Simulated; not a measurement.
Consider the following.

TiPbO₃:
```
TiPbO3
1.0
    3.88456     0.00000     0.00000
    0.00000     3.88456     0.00000
    0.00000     0.00000     3.88456
Ti Pb O
1 1 3
Cartesian
  1.94228   1.94228   1.94228
  0.00000   0.00000   0.00000
  1.94228   0.00000   1.94228
  0.00000   1.94228   1.94228
  1.94228   1.94228   0.00000
```

This is the LDA-relaxed structure.

Problem. All from the unnamed program at the LDA level (PAW), unless another level is named. Give the electronic dielectric constant ε∞ (DFPT).

Solution. 8.58.

Problem. Give the Born charges (a third of the trace).

Solution. Ti +7.22, Pb +3.91, O -3.71 e.

Space group Pm-3m (cubic perovskite). This is a known high-temperature phase of the composition, computed here at zero pressure and temperature. Symmetry was held in the LDA relaxation. At this level the phase is dynamically unstable (imaginary phonons). The run is not spin-polarised. Spin–orbit coupling is left out wherever it is not named.

Potentials: the earlier of the program's two PAW sets. The files were generated under PBE; for other functionals the program regenerates the frozen cores, and for LDA and PBEsol the local potential too.
